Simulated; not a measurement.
## MgO: computed property card

MgO:
```yaml
crystal:
  lattice:
    - [3.27495, 0.00000, 0.00000]
    - [-1.63748, 2.83619, 0.00000]
    - [0.00000, 0.00000, 4.90389]
  atoms:
    - { symbol: Mg, position: [0.33333, 0.66667, 0.00127] }
    - { symbol: Mg, position: [0.66667, 0.33333, 0.50127] }
    - { symbol: O, position: [0.33333, 0.66667, 0.40333] }
    - { symbol: O, position: [0.66667, 0.33333, 0.90333] }
```

Space group P6_3mc (No. 186), wurtzite; conventional cell a = 3.275 Å, b = 3.275 Å, c = 4.904 Å, α = 90.00°, β = 90.00°, γ = 120.00°.

Method: LDA in a plane-wave PAW code. Geometry: relaxed at this level of theory. Other levels are named where they apply.

### Cell and energy

```json
{
  "volume_per_atom": "11.39 Å³",
  "density": "2.94 g/cm³",
  "Formation energy from the elements (no fitted shifts)": "-2.77 eV/atom"
}
```

### Electronic structure

```json
{
 "band_gap": "3.54 eV (direct)",
 "valence_band_maximum": "at Γ",
 "conduction_band_minimum": "at Γ",
 "electron_effective_mass": "0.35 mₑ (isotropic)",
 "Weight of the conduction-edge state by species (Voronoi cells)": "Mg 50 %, O 50 %",
 "hole_effective_mass": "0.37, 5.1, 5.1 mₑ (principal values)",
 "Weight of the valence-edge state by species (Voronoi cells)": "O 94 %, Mg 6 %"
}
```

### Mechanics

```json
{
  "Elastic constants (relaxed ions, GPa)": "C11 = 205, C12 = 115, C13 = 111, C33 = 87.5, C44 = 67.2",
  "mechanical_stability": "stable (all eigenvalues of C positive)",
  "Piezoelectric stress constants (proper, relaxed ions, C/m²)": "e15 = e24 = -0.36, e31 = e32 = -0.80, e33 = 2.35"
}
```

### Dielectric response

```json
{
 "Electronic dielectric constant ε∞ (DFPT)": "2.98 (xx = yy), 3.10 (zz)",
 "Static dielectric constant ε0 (ions relaxed, cell fixed)": "5.37 (xx = yy), 7.34 (zz)",
 "Born charges (a third of the trace)": "Mg +1.83, O -1.83 e",
 "Largest static χ(2) component": "5.2 pm/V"
}
```

### Phonons

```json
{
  "Highest zone-centre frequency (without LO–TO term)": "546 cm⁻¹",
  "zone_centre_stability": "no imaginary mode at Γ",
  "dynamical_stability_on_the_path": "stable (no imaginary branch)",
  "zero_point_energy": "75.7 meV/atom",
  "Vibrational entropy at 300 K": "14.9 J/(K·mol of atoms)"
}
```

The first step of the workflow began from a Materials Project structure, measured or hypothetical; the Crystallography Open Database copy checked does not list it. It is not the phase usual at ambient conditions (space group No. 225). The LDA relaxation kept the symmetry of its start. The references are the lowest solids computed at this level, not always the standard phases (solids in place of the gases).

Potentials: the later of the program's two PAW sets.
